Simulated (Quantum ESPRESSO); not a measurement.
Band energies of Ca3PN

```xyz
5
Lattice="4.7117 0.0000 0.0000 0.0000 4.7117 0.0000 0.0000 0.0000 4.7117" Properties=species:S:1:pos:R:3 pbc="T T T"
N      2.3558     2.3558     2.3558
P      0.0000     0.0000     0.0000
Ca     2.3558     0.0000     2.3558
Ca     0.0000     2.3558     2.3558
Ca     2.3558     2.3558     0.0000
```

LDA (Quantum ESPRESSO, PseudoDojo norm-conserving, 84 Ry, scalar-relativistic); path ΓXMΓRX,MR; energies in eV from the valence-band maximum.

```csv
k (1/Å),point,band 16,band 17,band 18,band 19,band 20,band 21,band 22,band 23
0.00,Γ,-1.23,-1.23,0.00,0.00,0.00,0.72,0.72,1.30
0.22,,-1.23,-1.23,-0.80,-0.32,-0.32,0.93,1.17,1.76
0.44,,-1.73,-1.22,-1.22,-0.78,-0.78,1.47,1.83,2.04
0.67,X,-2.13,-1.17,-1.17,-1.01,-1.01,1.86,2.25,2.36
0.89,,-2.40,-1.27,-1.26,-1.20,-1.09,2.13,2.43,2.76
1.11,,-2.86,-1.53,-1.43,-1.28,-1.23,2.75,2.83,3.11
1.33,M,-3.06,-1.51,-1.51,-1.32,-1.29,2.74,3.05,3.05
1.71,,-2.47,-1.60,-1.28,-1.13,-1.02,2.05,2.44,2.73
1.90,,-1.88,-1.33,-1.26,-0.71,-0.68,1.40,2.03,2.12
2.09,,-1.40,-1.23,-0.65,-0.27,-0.25,0.93,1.21,1.66
2.28,Γ,-1.23,-1.23,0.00,0.00,0.00,0.72,0.72,1.30
2.44,,-1.38,-1.29,-0.54,-0.21,-0.21,1.01,1.01,1.59
2.61,,-1.70,-1.64,-1.10,-0.60,-0.60,1.52,1.52,1.98
2.94,,-2.31,-2.31,-1.44,-1.35,-1.35,2.52,2.52,2.87
3.10,,-2.55,-2.55,-1.57,-1.57,-1.56,2.69,2.70,2.70
3.27,,-2.72,-2.72,-1.66,-1.66,-1.65,2.48,2.50,2.50
3.43,R,-2.78,-2.78,-1.68,-1.68,-1.68,2.38,2.38,2.38
3.59,,-2.75,-2.68,-1.67,-1.66,-1.65,2.46,2.49,2.49
3.75,,-2.69,-2.38,-1.59,-1.59,-1.55,2.64,2.72,2.77
4.06,,-2.55,-1.51,-1.35,-1.28,-1.23,2.41,2.56,2.90
4.22,,-2.27,-1.22,-1.19,-1.15,-1.07,2.01,2.34,2.56
4.37,X,-2.13,-1.17,-1.17,-1.01,-1.01,1.86,2.25,2.36
4.37,M,-3.06,-1.51,-1.51,-1.32,-1.29,2.74,3.05,3.05
4.54,,-3.02,-1.54,-1.54,-1.54,-1.38,2.72,3.00,3.00
4.71,,-2.92,-2.09,-1.61,-1.61,-1.51,2.61,2.79,2.79
5.04,R,-2.78,-2.78,-1.68,-1.68,-1.68,2.38,2.38,2.38
```

The LDA gap is direct, 0.72 eV at Γ.

The cell is held in this high symmetry; tilts and polar distortions were not searched.

Geometry of the Materials Project entry, not relaxed at this level.
